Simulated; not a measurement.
Starting cell, PbTe (rock salt):

```yaml
crystal:
  lattice:
    - [0.00000, 6.37986, 6.37986]
    - [3.18993, 0.00000, 3.18993]
    - [3.18993, 3.18993, 0.00000]
  atoms:
    - { symbol: Te, position: [0.25000, 0.50000, 0.50000] }
    - { symbol: Te, position: [0.75000, 0.50000, 0.50000] }
    - { symbol: Pb, position: [0.00000, 0.00000, 0.00000] }
    - { symbol: Pb, position: [0.50000, 0.00000, 0.00000] }
```

The atoms are displaced by Q × the pattern below (from a DFPT mode at L = (0.5, 0.0, 0.0), largest move 1; Q in Å), at fixed cell. (q is in reciprocal vectors of the primitive cell; the cell shown is doubled to hold the pattern.)

| atom | x | y | z |
|---|---|---|---|
| Te1 | -0.577 | 0.577 | 0.577 |
| Te2 | 0.577 | -0.577 | -0.577 |

Atoms not listed stay in place.

These are LDA (plane waves to 420 eV, PAW, scalar-relativistic) values and carry that method's errors. k mesh 9×9×9 (Γ-centred), Fermi-Dirac smearing 0.05 eV. The energy includes the smearing's −TS. PbTe was relaxed with its symmetry unable to fall. Spin-orbit coupling is left out, though Pb and Te are heavy. The relaxation of PbTe began in Pnma and ended in this group. The zero of ΔE is the undisplaced structure.

| Q (Å) | ΔE (meV/cell) |
|---|---|
| -0.180 | 181.3 |
| -0.150 | withheld |
| -0.120 | 80.6 |
| -0.090 | 45.4 |
| -0.060 | 20.2 |
| -0.030 | 5.0 |
| 0.000 | 0.0 |
| 0.030 | 5.0 |
| 0.060 | 20.2 |
| 0.090 | 45.4 |
| 0.120 | 80.6 |
| 0.150 | withheld |
| 0.180 | 181.3 |

### Question
Fit an even polynomial form (powers 2, 4) to the given rows and predict ΔE at Q = 0.150.

### Answer
Least squares on the 11 given rows: ΔE = (5603)·Q² + (-221.3)·Q⁴, in meV/cell with Q in Å; root-mean-square residual 0.03 meV/cell. At 0.150 the fit gives 126.0 meV/cell; the calculation gives 126.0 meV/cell, the same to the digits shown. The quadratic term alone would give 126.1 meV/cell.

(A displaced cell: forces are minus the slopes of the energy, force constants its curvatures, and phonons follow from these.)
